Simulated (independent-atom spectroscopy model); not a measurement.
# RbErS₂: calculated X-ray and electron spectroscopy data

Density 4.932 g/cm³ (from a cell in the Crystallography Open Database); formula mass 317 g/mol; mass fractions Rb 27.0 %, Er 52.8 %, S 20.2 %.

**Photon attenuation.** Calculated by the mixture rule from the Elam, Ravel and Sieber tables (narrow beam).

```
hν (keV)  μ/ρ (cm²/g)  half-value layer (mm)  photo (%)  coherent (%)  incoherent (%)
    2.14         2649               0.000531       99.7           0.3             0.0
    7.76        127.7                 0.0110       97.2           2.7             0.0
     8.9        175.8                0.00799       98.2           1.8             0.0
      10        190.9                0.00736       98.5           1.4             0.0
      30        15.24                 0.0922       94.6           4.7             0.7
      40        7.046                  0.199       91.8           6.6             1.6
      50        3.891                  0.361       88.5           8.5             3.0
   140.5       0.9292                   1.51       82.1           6.1            11.8
     200       0.4179                   3.36       68.6           7.2            24.2
     511       0.1031                   13.6       23.5           4.9            71.6
```

**Electron mean free paths.** Calculated: TPP-2M for λ, Dirac partial waves of free atoms for elastic scattering, and the effective attenuation length L = λ(1 − 0.738 ω), ω being the single-scattering albedo. The TPP-2M gap parameter is set to 0, which shortens the paths if the solid is an insulator. Both formulas are extrapolated above 2 keV.

TPP-2M valence count per formula unit: 22; free-electron plasmon energy 16.9 eV.

```csv
energy (eV),inelastic λ (nm),elastic (nm),transport (nm),albedo,attenuation length (nm)
500,1.30,0.872,3.79,0.255,1.05
700,1.65,1.05,5.18,0.242,1.36
1000,2.16,1.28,7.56,0.222,1.81
1200,2.49,1.43,9.39,0.209,2.10
1650,3.19,1.72,13.8,0.188,2.75
5940,9.09,3.91,80.5,0.101,8.41
8000,11.7,4.79,126,0.085,10.9
10000,14.1,5.56,175,0.075,13.3
```

**Photoelectron survey.** Simulated survey. Each area is atoms × Dirac-Hartree-Slater cross section × dipole angular factor (unpolarised light) × TPP-2M mean free path, with flat transmission and tabulated elemental binding energies, so there are no chemical shifts. The TPP-2M gap parameter is set to 0, which shortens the paths if the solid is an insulator. Listed are full shells bound by more than 14 eV, with kinetic energy above 150 eV and area above 1 % of the strongest (a doublet is listed only if both partners pass the cuts on binding and kinetic energy, and then whole if its stronger partner passes 1 %); Auger lines and the 2s levels of N, O and F are left out, and shallow levels are bands in real solids.

Conditions: photon energy 1486.7 eV, 90° between source and analyser.

```csv
binding energy (eV),assignment,relative intensity
15.3,Rb 4p3/2,3.8
16.3,Rb 4p1/2,2.0
24.7,Er 5p3/2,5.3
30.5,Rb 4s,2.4
31.4,Er 5p1/2,2.6
50.6,Er 5s,2.8
112.0,Rb 3d5/2,19.8
113.0,Rb 3d3/2,13.6
162.5,S 2p3/2,17.1
163.6,S 2p1/2,8.7
167.6,Er 4d,100.0
230.9,S 2s,25.0
239.1,Rb 3p3/2,32.5
248.7,Rb 3p1/2,16.7
320.2,Er 4p3/2,34.0
326.7,Rb 3s,14.6
366.2,Er 4p1/2,14.8
449.8,Er 4s,12.5
```

**X-ray fluorescence.** Calculated with the Sherman equation for a thick sample under monochromatic light: primary fluorescence only, ideal detector. Only a fixed set of main lines is modelled (Kα, Kβ; from Sc Lℓ, Lη, Lα, Lβ1-4,6,15, Lγ1-3; from Gd Mα and Mβ, which are rough), and Siegbahn partners within 80 eV are merged at their weighted mean. Lines under 1 keV or 0.3 % are left out.

Conditions: 30 keV photons, incidence 60°, take-off 40° from the surface.

```tsv
energy (keV)	assignment	relative intensity	depth (μm)
6.151	Er Lℓ	0.37	5.3
6.944	Er Lα1,2	11.6	7.2
7.745	Er Lβ4	2.8	9.3
7.811	Er Lβ1	10.1	9.5
7.939	Er Lβ3	4.0	9.9
8.189	Er Lβ2,15	2.9	11
9.088	Er Lγ1	1.4	7.3
9.412	Er Lγ2,3	1.1	6.3
13.375	Rb Kα1,2	100.0	13
14.958	Rb Kβ1,3	20.0	17
15.185	Rb Kβ2	2.4	17
```

The depth is the 1/e sampling depth of each line in this geometry.
